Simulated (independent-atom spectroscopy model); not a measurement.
Simulated for a thin specimen: atoms × partial cross section (first Born approximation, Dirac-Hartree-Slater continuum), single scattering, no white lines or giant resonances. Listed are K, p, d and f edges from 35 to 3200 eV; where a pair is split by more than 0.35 of the window only the lower edge is given, and overlap of windows is ignored. Conditions: 80 keV beam, collection semi-angle 10 mrad, window 50 eV.

Problem. Every element of the compound shows at least one peak. Which elements are present, and in what ratio?

| edge (eV) | relative intensity |
| --- | --- |
| 47 | 100.0 |
| 454 | 5.9 |
| 532 | 4.7 |
| 639 | 4.6 |

In this model the signal per atom, relative to the largest, is 1.00 for the peak at 47, 0.118 for the peak at 454, 0.0237 for the peak at 532.

Solution. TiMn₂O₄. Assignments: 47 Mn M2,3, 454 Ti L2,3, 532 O K, 639 Mn L2,3. Intensity over signal per atom gives Mn 100.0/1.00 ≈ 100, Ti 5.9/0.118 ≈ 50, O 4.7/0.0237 ≈ 200, in the ratio 2 : 1 : 4.
